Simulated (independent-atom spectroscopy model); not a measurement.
# LiMoN₂: microprobe k-ratios

Material: LiMoN₂, density 5.666 g/cm³ (from a DFT-relaxed cell). Simulated microprobe data: single-scattering Monte Carlo (8000 tracks, Dirac elastic cross sections, Joy-Luo stopping), k-ratios against notional pure-element standards, absorption on the way out, no fluorescence or Coster-Kronig feeding. H to Be give no line. Absorption of lines under 1 keV comes from tables that are poor there, so their k-ratios are uncertain by tens of per cent; lines near an edge of the matrix are ill-defined too.

Beam 25 keV at normal incidence, take-off angle 40°.

```csv
line,mass share (%),k-ratio,k / mass fraction,escaping fraction,mean depth (nm)
Mo Lα,73.3,0.708,0.97,0.71,730
N Kα,21.4,0.0297,0.14,0.03,800
```

Run: 1.3 s of CPU time on 1 thread of Intel(R) Xeon(R) Processor @ 2.60GHz (shared host), peak memory 0.87 GiB. The time includes the standards where they had not yet been cached.
